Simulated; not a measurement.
MoW:
```yaml
crystal:
  lattice:
    - [3.14198, 0.00000, 0.00000]
    - [0.00000, 3.14198, 0.00000]
    - [0.00000, 0.00000, 3.14198]
  atoms:
    - { symbol: Mo, position: [0.00000, 0.00000, 0.00000] }
    - { symbol: W, position: [0.50000, 0.50000, 0.50000] }
```

Relaxed with PBEsol. Special points in fractions of this cell's reciprocal vectors: Γ (0.000, 0.000, 0.000); X (0.000, 0.500, 0.000); M (0.500, 0.500, 0.000); R (0.500, 0.500, 0.500).

Problem. List the band energies nearest the Fermi level at these points for PBEsol with spin–orbit coupling (plane waves, PAW).

Solution. In eV from the Fermi level; about four levels below and three above (degenerate sets whole), none deeper than 8.9 eV; points with the same levels are listed once.

| k | below | above |
|---|---|---|
| Γ | -1.46 -1.46 -1.46 -1.46 -1.16 -1.16 | 1.96 1.96 1.96 1.96 |
| X | -0.62 -0.62 -0.27 -0.27 | 0.85 0.85 1.46 1.46 |
| M | -3.63 -3.63 -3.54 -3.54 | 0.76 0.76 1.48 1.48 |
| R | -2.69 -2.69 -2.69 -2.69 | 2.46 2.46 2.46 2.46 |

Space group Pm-3m (CsCl type). The start of the workflow was typed in or built on a structure type; neither database checked (COD, Materials Project) lists it. Its standing as an ambient phase is unchecked. Symmetry was held in the PBEsol relaxation; of distortions, only those at the zone centre were tested. The run is not spin-polarised.

Potentials: the earlier of the program's two PAW sets. The files were generated under PBE; for other functionals the program regenerates the frozen cores, and for LDA and PBEsol the local potential too.
